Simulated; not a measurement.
Input:

Input:
```yaml
crystal:
  lattice:
    - [2.5689221736, 1.4831679085, 9.21224]
    - [-2.5689221736, 1.4831679085, 9.21224]
    - [0.0, -2.9663358169, 9.21224]
  atoms:
    - { symbol: W, position: [0.0895, 0.0895, 0.5896] }
    - { symbol: W, position: [0.5896, 0.0895, 0.0895] }
    - { symbol: W, position: [0.0895, 0.5896, 0.0895] }
    - { symbol: W, position: [0.4104, 0.9105, 0.9105] }
    - { symbol: W, position: [0.9105, 0.9105, 0.4104] }
    - { symbol: W, position: [0.9105, 0.4104, 0.9105] }
    - { symbol: W, position: [0.1655, 0.1655, 0.1655] }
    - { symbol: W, position: [0.8345, 0.8345, 0.8345] }
    - { symbol: W, position: [0.0, 0.0, 0.0] }
    - { symbol: W, position: [0.4518, 0.4518, 0.4518] }
    - { symbol: W, position: [0.5482, 0.5482, 0.5482] }
    - { symbol: W, position: [0.3483, 0.3483, 0.3483] }
    - { symbol: W, position: [0.6517, 0.6517, 0.6517] }
kpoints:
  mp_grid: { grid: [8, 8, 8] }
basis: { xc_grid: 2 }
hamiltonian:
  xc: pbe
  pseudopotentials: { kind: paw }
scf:
  occupations: { method: gaussian, width: 0.1 }
relax:
  f_tol: 0.02
  max_steps: 150
  cell: {}
output: { eigenvalues: true }
```

Output (shortened):

```
basis.fft_grid_basis auto: the FFT boxes are laid along the combinations [[1, 0, -1], [0, 1, -1], [0, 0, 1]] of the cell's own vectors, 5.138, 5.138 and 9.678 …
Pseudopotential: W, paw, valence charge 14
Functional definition: PBE
Crystal: 13 atoms, lattice volume = 210.600 Å³
Basis set: ecut = 420 eV, 4153 PW (Γ), FFT grids on a1−a3, a2−a3, a3, exchange–correlation on 72×72×144 points (8 copies of the dense FFT grid, shifted against one another)
Bands: 110, of which v1, the nominal top of the filled ones, is band 91 counted from 1 (90 counted from 0)
Symmetry: 12 space group operations
Space group: R-3m (ITA 166), of the structure as read, at distance tolerance 5.9e-5 Å
k-points: 65 of 512
SCF 1 converged in 6 iterations: F = -134997.652447 eV  dr2 = 3.62e-8
relax step   1: F+E_penalty+E_count = -134997.65244657 eV  Δ(F+E_penalty+E_count) = +0.000e0 eV  max|allowed force component| = 1.247e0 eV/Å  Δτ_max = 0.0000 Å  P = +10.221 GPa  Ω = 210.600 Å³  (6 SCF iters, dr2 threshold 1.00e-7 eV, accepted)
Crystal: 13 atoms, lattice volume = 233.635 Å³
Basis set: ecut = 420 eV, 4561 PW (Γ), FFT grids on a1−a3, a2−a3, a3, exchange–correlation on 72×72×144 points (8 copies of the dense FFT grid, shifted against one another)
SCF 2 converged in 7 iterations: F = -134996.477420 eV  dr2 = 1.78e-7
relax step   2: F+E_penalty+E_count = -134996.47741983 eV  Δ(F+E_penalty+E_count) = +1.175e0 eV  max|allowed force component| = 1.974e0 eV/Å  Δτ_max = 0.1957 Å  P = -15.926 GPa  Ω = 233.635 Å³  energy of the carried Pulay correction = -1.046e-2 eV  (7 SCF …
Crystal: 13 atoms, lattice volume = 218.709 Å³
Basis set: ecut = 420 eV, 4291 PW (Γ), FFT grids on a1−a3, a2−a3, a3, exchange–correlation on 72×72×144 points (8 copies of the dense FFT grid, shifted against one another)
SCF 3 converged in 9 iterations: F = -134998.043823 eV  dr2 = 1.14e-11
relax step   3: F+E_penalty+E_count = -134998.04382337 eV  Δ(F+E_penalty+E_count) = -3.914e-1 eV  max|allowed force component| = 6.355e-1 eV/Å  Δτ_max = 0.0587 Å  P = -1.680 GPa  Ω = 218.709 Å³  energy of the carried Pulay correction = -3.811e-3 eV  (9 SCF iters, accepted)
Crystal: 13 atoms, lattice volume = 217.443 Å³
Basis set: ecut = 420 eV, 4267 PW (Γ), FFT grids on a1−a3, a2−a3, a3, exchange–correlation on 72×72×144 points (8 copies of the dense FFT grid, shifted against one another)
SCF 4 converged in 6 iterations: F = -134998.076549 eV  dr2 = 8.84e-10
relax step   4: F+E_penalty+E_count = -134998.07654918 eV  Δ(F+E_penalty+E_count) = -3.273e-2 eV  max|allowed force component| = 2.202e-1 eV/Å  Δτ_max = 0.0087 Å  P = -0.120 GPa  Ω = 217.443 Å³  energy of the carried Pulay correction = -3.225e-3 eV  (6 SCF …
Crystal: 13 atoms, lattice volume = 217.393 Å³
Basis set: ecut = 420 eV, 4249 PW (Γ), FFT grids on a1−a3, a2−a3, a3, exchange–correlation on 72×72×144 points (8 copies of the dense FFT grid, shifted against one another)
SCF 5 converged in 6 iterations: F = -134998.082171 eV  dr2 = 4.34e-9
relax step   5: F+E_penalty+E_count = -134998.08217062 eV  Δ(F+E_penalty+E_count) = -5.621e-3 eV  max|allowed force component| = 9.099e-2 eV/Å  Δτ_max = 0.0110 Å  P = -0.065 GPa  Ω = 217.393 Å³  energy of the carried Pulay correction = -3.202e-3 eV  (6 SCF …
Crystal: 13 atoms, lattice volume = 217.354 Å³
Basis set: ecut = 420 eV, 4237 PW (Γ), FFT grids on a1−a3, a2−a3, a3, exchange–correlation on 72×72×144 points (8 copies of the dense FFT grid, shifted against one another)
SCF 6 converged in 6 iterations: F = -134998.085787 eV  dr2 = 4.89e-9
relax step   6: F+E_penalty+E_count = -134998.08578741 eV  Δ(F+E_penalty+E_count) = -3.617e-3 eV  max|allowed force component| = 3.377e-2 eV/Å  Δτ_max = 0.0272 Å  P = +0.087 GPa  Ω = 217.354 Å³  energy of the carried Pulay correction = -3.184e-3 eV  (6 SCF …
Crystal: 13 atoms, lattice volume = 217.432 Å³
SCF 7 converged in 6 iterations: F = -134998.086230 eV  dr2 = 6.15e-10
relax step   7: F+E_penalty+E_count = -134998.08622995 eV  Δ(F+E_penalty+E_count) = -4.425e-4 eV  max|allowed force component| = 9.487e-3 eV/Å  Δτ_max = 0.0075 Å  P = +0.033 GPa  Ω = 217.432 Å³  energy of the carried Pulay correction = -3.220e-3 eV  (6 SCF …
Crystal: 13 atoms, lattice volume = 217.432 Å³
SCF 8 converged in 9 iterations: F = -134998.089365 eV  dr2 = 4.21e-17
relax step   8: F+E_penalty+E_count = -134998.08936474 eV  Δ(F+E_penalty+E_count) = -3.135e-3 eV  max|allowed force component| = 9.496e-3 eV/Å  Δτ_max = 0.0000 Å  P = +0.029 GPa  Ω = 217.432 Å³  stress off target by 3.98e-2 GPa  SCF on the basis re-selected …
SCF converged after 9 iterations
Stability not checked: this state was not tested for a lower state beside it, because too few of the mixer's solves of this state at the end of the SCF gave a …
Free energy (F): -134998.089365 eV
Harris-Foulkes:  -134998.089365 eV  (|F-HF|=2.91e-11)
Internal energy: -134998.013580 eV  (E = F + TS)
E sigma→0 (E₀):  -134998.051472 eV
Entropy (-TS):   -0.075785 eV (-5.830 meV/atom)
Fermi energy:    20.987045 eV
--- Per-component energies (eV) ---
  E_band       = -1297.264159
  E_kinetic    = 5836.645539
  E_local      = -8639.926131  (includes V_loc(G=0)·N_el)
  E_nonlocal   = 7.782923
  E_hartree    = 3108.998487
  E_xc         = -3464.016891
  E_vxc        = -3096.058556  (∫ρ·V_xc dr)
  E_paw        = -111311.744364  (= ΣΔE_a)
  E_vpaw       = -1623.704150  (= ΣTr[D̂ρ^β])
  E_aug_tail   = -0.000758  (compensation charges beyond the density's cutoff)
  E_ewald      = -20535.752385
  E_smearing   = -0.075785  (= −TS)
  E_closure    = 0.000000  (closes the sum)
  Σ components = -134998.089365   (vs F -134998.089365, Δ=0.00e0)
--- Forces (eV/Å), atoms counted from 1 ---
  atom   1  W      0.00000000    -0.00448542     0.00018913
  atom   2  W      0.00388449     0.00224271     0.00018913
  atom   3  W     -0.00388449     0.00224271     0.00018913
  atom   4  W     -0.00388449    -0.00224271    -0.00018913
  atom   5  W      0.00000000     0.00448542    -0.00018913
  atom   6  W      0.00388449    -0.00224271    -0.00018913
  atom   7  W      0.00000000     0.00000000    -0.00949608
  atom   8  W      0.00000000     0.00000000     0.00949608
  atom   9  W      0.00000000     0.00000000     0.00000000
  atom  10  W      0.00000000     0.00000000     0.00223862
  atom  11  W      0.00000000     0.00000000    -0.00223862
  atom  12  W      0.00000000     0.00000000     0.00296513
  atom  13  W      0.00000000     0.00000000    -0.00296513
  max |Σ_I F_I| component: 1.30e-18 eV/Å
--- Stress (GPa, compression-positive) ---
        0.023591       0.000000       0.000000
        0.000000       0.023591       0.000000
        0.000000       0.000000       0.039762
  P = ⅓ Tr σ = 0.0290 GPa (0.290 kbar)
--- Band table (eV; the first three rows and the last of 65) ---
  k-point 0: bands = ["-53.2823", "-53.2642", "-53.1174", "-53.0886", "-52.7342", "-52.6871", "-52.6675", "-52.6253", "-52.5372", "-52.4848", "-52.4848", "-52.4848", "-52.4848", "-18.1772", "-18.1205", "-17.6550", "-17.5857", "-17.5857", "-17.5634", …
  k-point 1: bands = ["-53.2816", "-53.2648", "-53.1164", "-53.0896", "-52.7320", "-52.6826", "-52.6639", "-52.6244", "-52.5390", "-52.4907", "-52.4887", "-52.4848", "-52.4848", "-18.1305", "-18.0710", "-17.6470", "-17.5853", "-17.5841", "-17.5504", …
  k-point 2: bands = ["-53.2798", "-53.2664", "-53.1136", "-53.0922", "-52.7271", "-52.6709", "-52.6532", "-52.6207", "-52.5456", "-52.5071", "-52.4978", "-52.4848", "-52.4848", "-18.0067", "-17.9424", "-17.6252", "-17.5878", "-17.5613", "-17.5375", …
  k-point 64: bands = ["-53.2823", "-53.2642", "-53.1174", "-53.0886", "-52.7319", "-52.6990", "-52.6480", "-52.6356", "-52.5368", "-52.4848", "-52.4848", "-52.4848", "-52.4848", "-18.2164", "-18.0697", "-17.6000", "-17.6000", "-17.5745", "-17.5423", …
--- Relaxed structure (7 steps of the walk, 6 accepted, 1 SCFs on fresh bases) ---
  F+E_penalty+E_count = -134998.08936474 eV   max|allowed force component| = 9.496e-3 eV/Å   (the final SCF, on the basis selected at the relaxed cell)
  cell:  # Å, volume = 217.4322 Å³
    - [2.5926771071653336, 1.496882825760578, 9.337623896749738]
    - [-2.5926771071653336, 1.496882825760578, 9.337623896749738]
    - [0.0, -2.993765651470476, 9.337623896757863]
  atoms:
    - { symbol: W, position: [0.08948779679674554, 0.08948779679674554, 0.5858351604949801] }
    - { symbol: W, position: [0.5858351604949799, 0.08948779679674551, 0.08948779679674548] }
    - { symbol: W, position: [0.08948779679674551, 0.5858351604949799, 0.08948779679674548] }
    - { symbol: W, position: [0.41416483950502003, 0.9105122032032543, 0.9105122032032543] }
    - { symbol: W, position: [0.9105122032032545, 0.9105122032032545, 0.41416483950502003] }
    - { symbol: W, position: [0.9105122032032543, 0.41416483950502003, 0.9105122032032543] }
    - { symbol: W, position: [0.16734003295987718, 0.16734003295987718, 0.16734003295987715] }
    - { symbol: W, position: [0.8326599670401229, 0.8326599670401229, 0.8326599670401229] }
    - { symbol: W, position: [0.0, 0.0, 0.0] }
    - { symbol: W, position: [0.4545053717552359, 0.4545053717552359, 0.4545053717552359] }
    - { symbol: W, position: [0.545494628244764, 0.545494628244764, 0.545494628244764] }
    - { symbol: W, position: [0.34718550887826394, 0.34718550887826394, 0.34718550887826394] }
    - { symbol: W, position: [0.652814491121736, 0.652814491121736, 0.6528144911217361] }
```

Cost: very roughly 13 core-minutes on shared cores.

The start of the workflow was typed in or built on a structure type; neither database checked (COD, Materials Project) lists it. It is not the phase usual at ambient conditions (space group No. 229). The PBE relaxation kept the symmetry of its start; whether a distortion lowers the energy is not shown. The run is not spin-polarised. Scalar-relativistic: spin–orbit coupling is off unless named, which matters more the heavier the elements.

Potentials: the later of the program's two PAW sets.

The program is a plane-wave DFT code.
